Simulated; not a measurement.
```yaml
crystal:
  lattice:
    - [-2.0259779126, 2.8619107066, 6.0676203853]
    - [2.0259779126, -2.8619107066, 6.0676203853]
    - [2.0259779126, 2.8619107066, -6.0676203853]
  atoms:
    - { symbol: Ce, position: [0.0, 0.5, 0.5] }
    - { symbol: O, position: [0.58822488, 0.33528448, 0.2529404] }
    - { symbol: O, position: [0.24529884, 0.0, 0.24529884] }
    - { symbol: O, position: [0.08234408, 0.33528448, 0.7470596] }
    - { symbol: O, position: [0.41177512, 0.66471552, 0.7470596] }
    - { symbol: O, position: [0.75470116, 0.0, 0.75470116] }
    - { symbol: O, position: [0.91765592, 0.66471552, 0.2529404] }
    - { symbol: Th, position: [0.33440194, 0.83440194, 0.5] }
    - { symbol: Th, position: [0.66559806, 0.16559806, 0.5] }
basis:
  ecutwfc: 420
  ecutrho_ratio: 4
kpoints:
  mp_grid: { grid: [6, 6, 6] }
hamiltonian:
  xc: pbesol
scf:
  occupations: { method: gaussian, width: 0.05 }
output:
  forces: true
  stress: true
  eigenvalues: true
```

Q: What does this input ask for?

A: It asks for a single-point calculation of CeTh2O6 with PBEsol (scalar-relativistic), a cutoff of 420 eV (density cutoff 4 times that), a Γ-centred 6×6×6 mesh and Gaussian smearing of 0.05 eV, without spin polarisation. Forces, stress and eigenvalues are wanted.

Q: How large is the problem?

A: 72 valence electrons, 2759 plane waves at Γ, 8 symmetry operations and 46 irreducible k-points; it took 10 SCF iterations in all.

Launched as:
```sh
dft run input.yaml --threads 8 --pin off --max-ram 12288MiB --backend cpu --events-out ev --progress --plain --runs-dir out
```

Q: About how long does the run take on 8 threads of Arm Neoverse V2, on a shared host, and how much memory does it need?

A: About 3.9 s, with a peak of 0.8 GiB.

The chain of runs began from a structure of the Materials Project database, expanded in volume; all values here are this work's own. Such entries can be computed or ordered models and not known phases.
